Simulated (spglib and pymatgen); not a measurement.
This cell was written in a non-standard basis with a shifted origin.

```
ScCuO2
1.0
    1.61161    -2.79138     0.00000
    1.61161     2.79138     0.00000
    0.00000    -1.86092     5.68958
Cu O Sc
1 2 1
Cartesian
  2.50354  -0.48514   2.00046
  2.50356  -0.48513   0.17689
  2.50354  -0.48516   3.82397
  0.89193  -1.41560   4.84525
```

Q: Reduce this cell to its standard setting and name the space group.

A: Trigonal, point group -3m, Pearson symbol hR4; the primitive cell holds 4 atoms. Sites, in one of the equivalent choices of origin:

Space group R-3m, hexagonal axes (No. 166); a = 3.223 Å, b = 3.223 Å, c = 17.069 Å, α = 90.00°, β = 90.00°, γ = 120.00°

```
atom  site  symmetry       x       y       z
----  ----  --------  ------  ------  ------
Sc      3b       -3m  0.0000  0.0000  0.5000
Cu      3a       -3m  0.0000  0.0000  0.0000
O       6c        3m  0.0000  0.0000  0.1068
```

Coordinates from mp-4636 of the Materials Project (computed, not measured). (spglib and pymatgen; tolerance 0.01 Å.)
